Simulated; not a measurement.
CF$_{4}$ in space group C2/c (No. 15; F on 8f, C on 4e, F on 8f) under volume change, the unnamed program at the r²SCAN+D4 level (PAW), shape and atoms relaxed at each volume.

| V (Å³/atom) | E − E(relaxed) (meV/atom) | P (GPa) | gap on the k-mesh (eV) |
|---|---|---|---|
| 11.452 | 3.1 | 1.00 | 10.71 |
| 11.830 | ? | ? | ? |
| 12.207 | 0.3 | 0.31 | 10.55 |
| 12.585 | 0.0 | 0.00 | 10.48 |
| 12.962 | 0.2 | -0.19 | 10.42 |
| 13.340 | 0.8 | -0.33 | 10.37 |
| 13.717 | ? | ? | ? |

**Question.** Fill in the missing entries.

**Answer.** 
- 13.717, E − E(relaxed) (meV/atom): 1.7
- 13.717, P (GPa): -0.43
- 13.717, gap on the k-mesh (eV): 10.32
- 11.830, E − E(relaxed) (meV/atom): 1.2
- 11.830, P (GPa): 0.54
- 11.830, gap on the k-mesh (eV): 10.63

**Question.** What does a third-order Birch–Murnaghan fit give for V₀, B₀ and B′?

**Answer.** V₀ = 12.61 Å³/atom, B₀ = 7.2 GPa, B′ = 7.8.

**Question.** How does the gap respond to pressure near equilibrium?

**Answer.** dE_g/d ln V ≈ -2.2 eV, so dE_g/dP = −(dE_g/d ln V)/B₀ ≈ 300 meV/GPa (for the gap sampled on this mesh).

The workflow started from an entry of the Crystallography Open Database (COD). The cell was relaxed with r²SCAN+D4 under the symmetry of its start; its stability against distortions is not shown here. The substance is a gas or liquid at ambient conditions.

Potentials: the later of the program's two PAW sets.
